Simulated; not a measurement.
WS2:
```xyz
6
Lattice="3.1268 0.0000 0.0000 -1.5634 2.7079 0.0000 0.0000 0.0000 12.1559" Properties=species:S:1:pos:R:3 pbc="T T T"
W      0.0000     1.8053     3.0390
W      1.5634     0.9026     9.1170
S      0.0000     1.8053     7.5549
S      1.5634     0.9026     1.4770
S      1.5634     0.9026     4.6010
S      0.0000     1.8053    10.6790
```

Cartesian axes are those of the cell as given.

Question: Give the high-frequency dielectric tensor and the Born effective charge tensors of the independent atoms from DFPT, LDA in a plane-wave PAW code.

Answer: 
ε∞:
```
14.1  0.00  0.00
0.00  14.1  0.00
0.00  0.00  6.79
```
Z* of atom 1 (W), rows: field, columns: displacement, in e:
```
-0.72   0.00   0.00
 0.00  -0.72   0.00
 0.00   0.00  -0.60
```
Z* of atom 3 (S), rows: field, columns: displacement, in e:
```
0.36  0.00  0.00
0.00  0.36  0.00
0.00  0.00  0.30
```

Born charges measure polarisation by displacement and can differ greatly from static charges.

Space group P6_3/mmc. The LDA relaxation kept the symmetry of its start; phonons on a q-mesh show no instability. No spin polarisation was allowed. A crystal of weakly bound layers computed without a dispersion correction: the cell and the soft elastic constants depend strongly on that. Scalar-relativistic: spin–orbit coupling is off unless named, which matters more the heavier the elements.

Potentials: the later of the program's two PAW sets.
